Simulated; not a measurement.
Formation energies at 0 K from r²SCAN (plane waves, PAW), against the elements in the same set-up, with no fitted corrections:

```json
[
 {"phase": "HfCo2, cubic Laves (MgCu2 type)", "ΔH_f (eV/atom)": "-0.275"},
 {"phase": "HfCo7, P4/mmm (Hf on 1d, Co on 1b, Co on 4j, Co on 2e)", "ΔH_f (eV/atom)": "0.321", "spin": "not polarised"}
]
```

Q: Is HfCo, CsCl type stable against these phases and the elements? Estimate its formation energy too.

A: Its ΔH_f is -0.411 eV/atom. The lowest competing mixture is 0.75 HfCo2 + 0.25 Hf (fractions of atoms) at -0.206 eV/atom, so it lies 205 meV/atom below it and is stable within this set. The full set behind this holds at least three quarters of the ordered compounds of these elements in the selection from the Crystallography Open Database that was checked; others could change the result.

Spin orders computed, not proven ground states: HfCo, CsCl type ferrimagnetic; HfCo2, cubic Laves (MgCu2 type) ferrimagnetic. Standing as an ambient phase not checked: HfCo, CsCl type; HfCo2, cubic Laves (MgCu2 type); HfCo7, P4/mmm (Hf on 1d, Co on 1b, Co on 4j, Co on 2e). All cells were relaxed under the symmetry of their starts (and spin orders); stability against distortions was not tested throughout. HfCo7 ran without spin polarisation, but its reference, elemental Co, is ferromagnetic. So rich in cobalt, HfCo7 should be magnetic too, and its ΔH_f here is likely much too high: it doesn't show that the phase is unstable. Spin–orbit coupling is left out wherever it is not named.

Potentials: the later of the program's two PAW sets.

Formation energies count from the lowest solids of the elements computed at the same level, not from gases.
